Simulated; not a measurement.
The relaxation started from an entry of Materials Project.

A relaxed cell of Mg(AlC)₂ (P-3m1 (No. 164)), relaxed on a k-mesh at least as fine as the one used below. Computed with PBE (plane waves to 420 eV, PAW, scalar-relativistic). Γ-centred k-mesh 8×8×4 on the run's cell (coarser than for final values), Fermi–Dirac smearing 0.05 eV.

```
CELL_PARAMETERS angstrom
      3.39114     0.00000     0.00000
     -1.69557     2.93681     0.00000
      0.00000     0.00000     5.82509
ATOMIC_POSITIONS crystal
  Mg 0.00000 0.00000 0.00000
  Al 0.66667 0.33333 0.35006
  Al 0.33333 0.66667 0.64994
  C  0.33333 0.66667 0.27011
  C  0.66667 0.33333 0.72989
```

Every atom was then displaced, and the forces became (eV/Å):

```json
[
 {"atom": "Mg1", "Fx": "0.56", "Fy": "-0.24", "Fz": "-0.38"},
 {"atom": "Al2", "Fx": "-20.00", "Fy": "-10.22", "Fz": "0.62"},
 {"atom": "Al3", "Fx": "4.26", "Fy": "2.49", "Fz": "8.91"},
 {"atom": "C4", "Fx": "15.66", "Fy": "7.87", "Fz": "-7.88"},
 {"atom": "C5", "Fx": "-0.48", "Fy": "0.10", "Fz": "-1.27"}
]
```

### Question
Which atom was moved farthest relative to the others, and in which direction?

### Answer
Al2, by (0.32, 0.18, 0.12) Å (0.38 Å, mean shift removed); the next is Al3 with 0.28 Å. Its force makes an angle of 160° with its move.

All displacements (Å):

```json
[
 {"atom": "Mg1", "ux": "-0.117", "uy": "0.017", "uz": "-0.073"},
 {"atom": "Al2", "ux": "0.371", "uy": "0.110", "uz": "0.127"},
 {"atom": "Al3", "ux": "-0.014", "uy": "-0.134", "uz": "-0.260"},
 {"atom": "C4", "ux": "-0.051", "uy": "-0.233", "uz": "0.175"},
 {"atom": "C5", "ux": "0.071", "uy": "-0.096", "uz": "0.056"}
]
```

### Question
Estimate the energy cost of the displacement in the harmonic approximation and compare with the calculation.

### Answer
For a harmonic well ΔE = −½ Σ F·u = 7.670 eV a cell, or 1534 meV/atom. The calculated energy relative to the undisplaced cell is +1.092 eV/atom, so anharmonic terms matter at this amplitude.

No spin polarisation in the result.

The run that gave the undisplaced cell could not lose the symmetry of its start; a randomly shaken copy of 5 atoms returns to this structure.
